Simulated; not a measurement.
## ZnGeN₂: computed property card

ZnGeN₂:
```
CELL_PARAMETERS angstrom
      5.39510     0.00000     0.00000
      0.00000     6.34048     0.00000
      0.00000     0.00000     5.13924
ATOMIC_POSITIONS crystal
  N  0.06789 0.11179 0.36021
  N  0.93211 0.88821 0.86021
  N  0.43211 0.61179 0.86021
  N  0.56789 0.38821 0.36021
  Zn 0.08393 0.62470 0.99989
  Zn 0.91607 0.37530 0.49989
  Zn 0.41607 0.12470 0.49989
  Zn 0.58393 0.87530 0.99989
  Ge 0.07778 0.12542 0.99996
  Ge 0.92222 0.87458 0.49996
  Ge 0.42222 0.62542 0.49996
  Ge 0.57778 0.37458 0.99996
  N  0.09612 0.63851 0.38993
  N  0.90388 0.36149 0.88993
  N  0.40388 0.13851 0.88993
  N  0.59612 0.86149 0.38993
```

Space group Pna2_1 (No. 33); conventional cell a = 5.3951 Å, b = 6.3405 Å, c = 5.1392 Å, α = β = γ = 90.00°.

Method: LDA in a plane-wave PAW code. Structure relaxed to zero pressure with the same functional. Other levels are named where they apply.

**Cell and energy**

| Quantity | Value |
|---|---|
| Volume per atom | 10.99 Å³ |
| Density | 6.27 g/cm³ |
| Formation energy from the elements (no fitted shifts) | -0.44 eV/atom |

**Electronic structure**

| Quantity | Value |
|---|---|
| Band gap | 2.06 eV (direct) |
| Valence-band maximum | at Γ |
| Conduction-band minimum | at Γ |
| Electron effective mass | 0.19, 0.21, 0.21 mₑ (principal values) |
| Hole effective mass | 0.20, 2.4, 2.8 mₑ (principal values) |

**Mechanics**

| Quantity | Value |
|---|---|
| Bulk modulus (Birch–Murnaghan fit) | 195 GPa |
| Pressure derivative B′ | 4.5 |

**Phonons**

| Quantity | Result |
|---|---|
| Highest zone-centre frequency (without LO–TO term) | 780 cm⁻¹ |
| Zone-centre stability | no imaginary mode at Γ |

Symmetry was held in the LDA relaxation. The references are the lowest solids computed at this level, not always the standard phases (solids in place of the gases). Scalar-relativistic: spin–orbit coupling is off unless named, which matters more the heavier the elements.

Potentials: the later of the program's two PAW sets.
